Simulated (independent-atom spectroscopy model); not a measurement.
X-ray reflectivity of Cr / Ag / Bi₂Se₃ / SiO₂

Calculated: specular X-ray reflectivity by Parratt recursion with Névot-Croce roughness and Henke factors; no beam divergence or background; θ is the grazing angle of incidence, not 2θ. Photon energy 8047.8 eV; layers from the top.

```csv
layer,density (g/cm³),thickness (nm),roughness of its top (nm)
Cr,7.12,2.39,0.1
Ag,9.63,6.56,0.48
Bi₂Se₃,6.78,5,0.35
SiO₂,2.2,substrate,0.57
```

```csv
θ (°),log₁₀ R
0.1,-0.02
0.15,-0.03
0.2,-0.05
0.25,-0.07
0.3,-0.11
0.35,-0.17
0.4,-0.30
0.45,-0.58
0.5,-1.03
0.55,-1.46
0.6,-1.76
0.65,-2.17
0.7,-2.88
0.75,-2.75
0.8,-2.34
0.85,-2.24
0.9,-2.35
0.95,-2.69
1,-3.41
1.05,-4.63
1.1,-3.35
1.15,-3.05
1.2,-3.03
1.25,-3.14
1.3,-3.30
1.35,-3.40
1.4,-3.44
1.45,-3.51
1.5,-3.68
1.55,-3.93
1.6,-3.97
1.65,-3.74
1.7,-3.55
1.75,-3.49
1.8,-3.54
1.85,-3.71
1.9,-3.98
1.95,-4.27
2,-4.36
2.05,-4.26
2.1,-4.17
2.15,-4.15
2.2,-4.17
2.25,-4.21
2.3,-4.26
2.35,-4.33
2.4,-4.46
2.45,-4.65
2.5,-4.84
2.55,-4.88
2.6,-4.75
2.65,-4.63
2.7,-4.57
2.75,-4.60
2.8,-4.69
2.85,-4.83
2.9,-4.97
2.95,-5.06
3,-5.07
3.05,-5.03
```

The reflectivity stays below one half from 0.4° on. Away from its ends the grid shows 6 minima deeper than 0.02 in log₁₀ R, and log₁₀ R is -5.0 at 3.05°.
